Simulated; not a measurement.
An input:

Input:
```yaml
crystal:
  lattice:
    - [0.0, 2.7101, 2.7101]
    - [2.7101, 0.0, 2.7101]
    - [2.7101, 2.7101, 0.0]
  atoms:
    - { symbol: Cu, position: [0.0, 0.0, 0.0] }
    - { symbol: Cl, position: [0.75, 0.75, 0.75] }
kpoints:
  mp_grid: { grid: [8, 8, 8] }
basis: { xc_grid: 2 }
hamiltonian:
  xc: pbesol
  pseudopotentials: { kind: paw }
scf:
  occupations: { method: gaussian, width: 0.05 }
relax:
  f_tol: 0.02
  max_steps: 150
  cell: {}
output: { eigenvalues: true }
```

Q: How many symmetry operations and irreducible k-points will the run report?

A: 24 operations, 29 of 512 k-points.

Q: With a cutoff of 420 eV, how many plane waves at Γ?

A: 749.

It took about 7 core-seconds (a rough figure) on shared server cores.

Space group F-43m (zinc blende). Symmetry was held in the PBEsol relaxation. The run is not spin-polarised.

Potentials: the later of the program's two PAW sets.

The program is a plane-wave DFT code.
